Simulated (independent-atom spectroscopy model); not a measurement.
Cd₄Te₃Se: electron backscattering and penetration

Material: Cd₄Te₃Se, density 5.623 g/cm³ (from a DFT-relaxed cell). Monte Carlo simulation with 6000 electron tracks, free-atom Dirac elastic cross sections and the Joy-Luo stopping power; no straggling, secondaries or channelling.

Beam tilt 45° from the normal.

```
beam (keV)  backscatter coefficient  mean exit energy / beam energy  depth holding 99 % of tracks (nm)  median deposition depth (nm)  radius holding 90 % of exits (nm)
         5                     0.48                            0.75                                190                            49                                100
         7                     0.47                            0.75                                310                            84                                180
        15                     0.50                            0.78                               1000                           280                                570
```

Run: 0.79 s of CPU time on 1 thread of Intel(R) Xeon(R) Processor @ 2.60GHz (shared host), peak memory 0.87 GiB.
